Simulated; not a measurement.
TiPbO3 (tetragonal-perovskite type, space group P4mm)

```yaml
crystal:
  lattice:
    - [7.67810, 0.00000, 0.00000]
    - [3.83905, 3.83905, 0.00000]
    - [0.00000, 0.00000, 4.78148]
  atoms:
    - { symbol: Ti, position: [0.00000, 0.50000, 0.48107] }
    - { symbol: Ti, position: [0.50000, 0.50000, 0.48107] }
    - { symbol: Pb, position: [0.00000, 0.00000, 0.04008] }
    - { symbol: Pb, position: [0.50000, 0.00000, 0.04008] }
    - { symbol: O, position: [0.00000, 0.50000, 0.84497] }
    - { symbol: O, position: [0.50000, 0.50000, 0.84497] }
    - { symbol: O, position: [0.25000, 0.00000, 0.36994] }
    - { symbol: O, position: [0.75000, 0.00000, 0.36994] }
    - { symbol: O, position: [0.75000, 0.50000, 0.36994] }
    - { symbol: O, position: [0.25000, 0.50000, 0.36994] }
```

A phonon eigenvector at M = (0.5, 0.5, 0.0) is frozen into this cell: atom i moves by Q times the vector below, so Q is the largest atomic displacement, in Å. The cell is held. (q is in reciprocal vectors of the primitive cell; the cell shown is doubled to hold the pattern.)

| atom | x | y | z |
|---|---|---|---|
| Ti1 | 0.000 | 0.000 | 0.956 |
| Ti2 | 0.000 | 0.000 | -0.956 |
| O5 | 0.000 | 0.000 | 1.000 |
| O6 | 0.000 | 0.000 | -1.000 |
| O7 | 0.000 | 0.208 | 0.000 |
| O8 | 0.000 | -0.208 | 0.000 |
| O9 | 0.208 | 0.000 | 0.000 |
| O10 | -0.208 | 0.000 | 0.000 |

Atoms not listed stay in place.

These are PBE (plane waves to 420 eV, PAW, scalar-relativistic) values and carry that method's errors. k mesh 9×9×7 (Γ-centred), Fermi-Dirac smearing 0.05 eV. Spin-orbit coupling is left out, though Pb is heavy. TiPbO3 is run without spin polarisation. TiPbO3 was relaxed with its symmetry unable to fall.

```json
[
 {"Q (Å)": "-0.100", "−dE/dQ from forces (eV/Å)": "2.837"},
 {"Q (Å)": "-0.083", "−dE/dQ from forces (eV/Å)": "2.364"},
 {"Q (Å)": "-0.067", "−dE/dQ from forces (eV/Å)": "1.892"},
 {"Q (Å)": "-0.050", "−dE/dQ from forces (eV/Å)": "1.419"},
 {"Q (Å)": "-0.033", "−dE/dQ from forces (eV/Å)": "0.946"},
 {"Q (Å)": "-0.017", "−dE/dQ from forces (eV/Å)": "0.473"},
 {"Q (Å)": "0.000", "−dE/dQ from forces (eV/Å)": "0.000"},
 {"Q (Å)": "0.017", "−dE/dQ from forces (eV/Å)": "-0.473"},
 {"Q (Å)": "0.033", "−dE/dQ from forces (eV/Å)": "-0.946"},
 {"Q (Å)": "0.050", "−dE/dQ from forces (eV/Å)": "-1.419"},
 {"Q (Å)": "0.067", "−dE/dQ from forces (eV/Å)": "-1.892"},
 {"Q (Å)": "0.083", "−dE/dQ from forces (eV/Å)": "-2.364"},
 {"Q (Å)": "0.100", "−dE/dQ from forces (eV/Å)": "-2.837"}
]
```

Problem. What harmonic wavenumber does the curvature at Q = 0 give?

Solution. 251 cm⁻¹. E″ = 28.39 eV/Å², M = Σ mᵢ|uᵢ|² = 122.2 u, ν̃ = 521.5·√(|E″|/M).

(For displaced atoms, the force is minus the slope of the energy, and its curvature is a force constant, which sets phonon frequencies.)
